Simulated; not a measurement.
Input and command of a plane-wave DFT calculation:

```yaml
crystal:
  lattice:
    - [8.0757762239, 0.0, 0.0]
    - [-4.0378881119, 6.9938273651, 0.0]
    - [0.0, 0.0, 4.1371770876]
  atoms:
    - { symbol: K, position: [0.0, 0.0, 0.0] }
    - { symbol: Sr, position: [0.5, 0.0, 0.5] }
    - { symbol: Sr, position: [0.0, 0.5, 0.5] }
    - { symbol: Sr, position: [0.5, 0.5, 0.5] }
basis:
  ecutwfc: 420
kpoints:
  mp_grid: { grid: [3, 3, 4] }
hamiltonian:
  xc: pbe
scf:
  occupations: { method: gaussian, width: 0.1 }
  lower_state_search: "off"
output:
  forces: true
  stress: true
  eigenvalues: true
relax:
  adjacent_minimum: "off"
  f_tol: 0.04
  max_steps: 70
  cell: { stress_tol: 0.4 }
```

```bash
dft run input.yaml --threads 1 --pin off --max-ram 2560MiB --backend cpu --events-out ev --progress --plain --runs-dir out
```

Processor: Intel(R) Xeon(R) Platinum 8488C (Sapphire Rapids), 1 thread, on a host shared with other jobs.

How long does it run, and how much memory does it take?

About 7.7 s on 1 thread of Intel(R) Xeon(R) Platinum 8488C (Sapphire Rapids), on a shared host, peak memory 0.47 GiB. It solves 24 bands at 9 k points (the mesh reduced by the symmetry that the task leaves, which can be less than the crystal's) with about 4639 plane waves (on the last cell), in 16 SCF iterations over 3 ionic steps.
